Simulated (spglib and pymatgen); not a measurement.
**Ti$_{5}$Si$_{3}$ in P6₃/mcm**

Space group P6₃/mcm (No. 193); a = 7.4471 Å, b = 7.4471 Å, c = 5.1150 Å, α = 90.00°, β = 90.00°, γ = 120.00°

```csv
atom,site,symmetry,x,y,z
Ti,4d,3.2,0.3333,0.6667,0.0000
Ti,6g,m2m,0.2503,0.2503,0.7500
Si,6g,m2m,0.3922,0.3922,0.2500
```

Q: How many optical modes are there at Γ, of which symmetry, and which show in IR and Raman spectra?

A: Point group 6/mmm, 16 atoms in the primitive cell, 48 modes. Γ = 2A1g + 3A2g + B1g + 2B2g + 3E1g + 5E2g + 3A2u + 3B1u + 2B2u + 5E1u + 3E2u. Acoustic: A2u + E1u. IR active: 2A2u + 4E1u. Raman active: 2A1g + 3E1g + 5E2g. Silent: 3A2g + B1g + 2B2g + 3B1u + 2B2u + 3E2u. (Labels as in phonopy's character tables, standard setting.)

The structure is the DFT-relaxed one (GGA, GGA+U or r2SCAN) of Materials Project entry mp-2108. Worked out with spglib and pymatgen to 0.01 Å.
